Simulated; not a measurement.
A calculation with the unnamed code. Plane-wave DFT: natural occupations of the f shells on orthogonalised atomic orbitals at the end of the run, rising, by spin; atoms or cell relaxed as the task says.

```
cell
1.0
     4.3207    0.0000   -4.0821
     4.3207    0.0000    4.0821
     2.1604   -8.3101    0.0000
Y Gd Ge Sn
1 3 4 4
Direct
  0.1777 0.4207 0.8106
  0.6811 0.9176 0.8084
  0.8252 0.5771 0.1865
  0.3204 0.0762 0.1816
  0.3516 0.6005 0.1048
  0.8512 0.0950 0.1006
  0.6506 0.4014 0.8973
  0.1522 0.8937 0.9002
  0.0023 0.2495 0.5155
  0.4954 0.7385 0.5223
  0.0043 0.7590 0.4836
  0.4993 0.2509 0.4860
```

Starting moments (μB): Gd number 1 7, Gd number 2 7, Gd number 3 7; others 0.

cell charge: 0 e
spin: collinear
scf start: atoms
lower state search: off
functional: PBE
wave cutoff: 420 eV
k mesh: 4, 4, 4
k shift: 0, 0, 0 mesh steps
gaussian smearing: 0.05 eV
task: relax cell and atoms

How are the f shells occupied at the end?



```tsv
shell atom	shell element	shell spin	shell occupation 1 (e)	shell occupation 2 (e)	shell occupation 3 (e)	shell occupation 4 (e)	shell occupation 5 (e)	shell occupation 6 (e)	shell occupation 7 (e)
2	Gd	up	1	1	1	1	1	1	1
2	Gd	down	0.01	0.01	0.01	0.01	0.02	0.02	0.04
3	Gd	up	1	1	1	1	1	1	1
3	Gd	down	0.01	0.01	0.01	0.01	0.02	0.02	0.04
4	Gd	up	1	1	1	1	1	1	1
4	Gd	down	0.01	0.01	0.01	0.01	0.02	0.02	0.04
```

Caveats: Gd without a U keeps its half-filled shell, but its 4f levels lie too near the Fermi level; occupations loosely converged; open f or d shells may hold a state above the lowest.

Cost: the PBE cell relaxation behind this (12 atoms in its input) took 10 min of wall time on 8 threads of Arm Neoverse V1, with a peak memory of 3 GiB. Command: `dft run input.yaml --threads 8 --pin off --max-ram 14336MiB --backend cpu --events-out ev --progress --plain --runs-dir out`. The host was shared, and the program was a development build.
